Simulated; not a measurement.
P:
```yaml
crystal:
  lattice:
    - [-3.01249, 3.01249, 3.01249]
    - [3.01249, -3.01249, 3.01249]
    - [3.01249, 3.01249, -3.01249]
  atoms:
    - { symbol: P, position: [0.00000, 0.25000, 0.50000] }
    - { symbol: P, position: [0.25000, 0.50000, 0.00000] }
    - { symbol: P, position: [0.50000, 0.00000, 0.25000] }
    - { symbol: P, position: [0.25000, 0.25000, 0.25000] }
```

Relaxed with PBEsol.

Question: Decompose the optical modes at the zone centre into irreducible representations, and say which are infrared and Raman allowed.

Answer: Point group 432: Γ_opt = A2 + E + T1 + T2. Infrared: T1. Raman: E, T2.

Question: Assign frequencies (DFPT, plane-wave PAW PBEsol).

Answer: T1 199i, A2 160i, E 421, T2 471 cm⁻¹.

Space group I4_132. The start of the workflow was typed in or built on a structure type; neither database checked (COD, Materials Project) lists it. It is not the phase usual at ambient conditions (space group No. 64). The PBEsol relaxation kept the symmetry of its start. At this level the phase is dynamically unstable (imaginary phonons). The volume moved by 30 % from the start of the relaxation. As this level gives no gap, phonon frequencies hold no LO–TO term and depend on the k-mesh and smearing (Fermi–Dirac, 0.1 eV here).

Potentials: the earlier of the program's two PAW sets. The files were generated under PBE; for other functionals the program regenerates the frozen cores, and for LDA and PBEsol the local potential too.
